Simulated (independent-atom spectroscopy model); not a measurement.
Model calculation of the specular X-ray reflectivity by Parratt recursion with Névot-Croce roughness and Henke factors; no beam divergence or background; θ is the grazing angle of incidence, not 2θ. Photon energy 8047.8 eV (λ = 1.5406 Å).

Question: A film of MgO lies on Si (density 2.33 g/cm³, roughness 0.33 nm). What thickness, density and surface roughness give this curve?

(θ (°), log₁₀ R): (0.100, 0.00), (0.150, -0.01), (0.200, -0.01), (0.250, -0.25), (0.300, -0.59), (0.350, -1.03), (0.400, -1.58), (0.450, -2.25), (0.500, -2.68), (0.550, -2.55), (0.600, -2.48), (0.650, -2.56), (0.700, -2.76), (0.750, -3.10), (0.800, -3.61), (0.850, -4.19), (0.900, -4.01), (0.950, -3.75), (1.000, -3.67), (1.050, -3.75), (1.100, -3.95), (1.150, -4.33), (1.200, -5.02), (1.250, -6.25), (1.300, -5.08), (1.350, -4.73), (1.400, -4.64), (1.450, -4.70), (1.500, -4.91), (1.550, -5.27), (1.600, -5.88), (1.650, -6.28), (1.700, -5.79), (1.750, -5.53), (1.800, -5.46), (1.850, -5.52), (1.900, -5.68), (1.950, -5.92), (2.000, -6.19), (2.050, -6.29)

Answer: The curve was made with thickness 10.9 nm, density 3.52 g/cm³ and roughness 0.84 nm. In a fit the fringe spacing fixes the thickness, the fringe contrast, and the critical angle where the film's is the higher one, the density, and the decay at high angle the roughness. Three successive clear minima on this grid, from 0.85° to 1.65°, give λ/(2Δsin θ) ≈ 11 nm without a refraction correction.
